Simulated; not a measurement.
EuP₂Rh₂ in space group I4/mmm (No. 139; Eu on 2a, P on 4e, Rh on 4d), PBE in a plane-wave PAW code, all energies at zero smearing, with the estimated change up to a 700 eV cutoff added, with one set of potentials and settings (totals compare only within such a set). Cell of 5 atoms (1 Eu, 2 P, 2 Rh): -23088.737 eV.

```csv
element,reference phase,E (eV/atom)
Eu,"Cmcm, 2 atoms in the cell, spin-polarised",-8766.4964
P,"Cmce, 4 atoms in the cell",-755.6743
Rh,"Fm-3m, 1 atoms in the cell",-6402.8911
```

Formation energy per atom, worked out: (-23088.737 − 1×(-8766.4964) − 2×(-755.6743) − 2×(-6402.8911))/5 = -1.022 eV/atom (-99 kJ per mol of atoms), at 0 K, without zero-point energy or fitted corrections.

The first step of the workflow began from a Materials Project structure, measured or hypothetical; the Crystallography Open Database copy checked does not list it. Whether it is the stable phase at ambient conditions was not checked. The PBE relaxation kept the symmetry of its start; whether a distortion lowers the energy is not shown. The final state is ferromagnetic, the only order run, not a proven ground state. The 4f shell is in the valence, and the state reached may lie above the lowest one. No Hubbard U is applied. The references are the lowest solids computed at this level, not always the standard phases. Scalar-relativistic: spin–orbit coupling is off unless named, which matters more the heavier the elements.

Potentials: the later of the program's two PAW sets.
